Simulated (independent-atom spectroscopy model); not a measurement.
**Angle-resolved photoemission from 17 nm InP on SrTiO₃**

Calculated: angle-resolved photoelectron peak ratio of a uniform film on a substrate, with effective attenuation lengths from TPP-2M inelastic mean free paths (nominal band gaps) corrected for elastic scattering by the single-scattering albedo, Dirac-Hartree-Slater cross sections, magic-angle geometry in the dipole approximation. Angles are from the surface normal. Film InP (4.55 g/cm³) on SrTiO₃ (5.12 g/cm³), photon energy 9251.7 eV, peaks In 2p3/2 (film) and Ti 1s (substrate).

Attenuation lengths: 8.69 nm for the film peak in the film, 6.94 nm for the substrate peak in the film and 5.83 nm in the substrate.

The ratio is R = R∞·[1 − exp(−d/(L_f cos θ))]/exp(−d/(L_s cos θ)), with L_f and L_s the first two lengths and R∞ = 1.874 the ratio of the bulk signals, which holds the third.

```csv
emission angle (°),film/substrate ratio
0,18.6
10,19.4
20,22.2
30,28.4
40,42.3
45,56.0
50,80.5
55,130
```
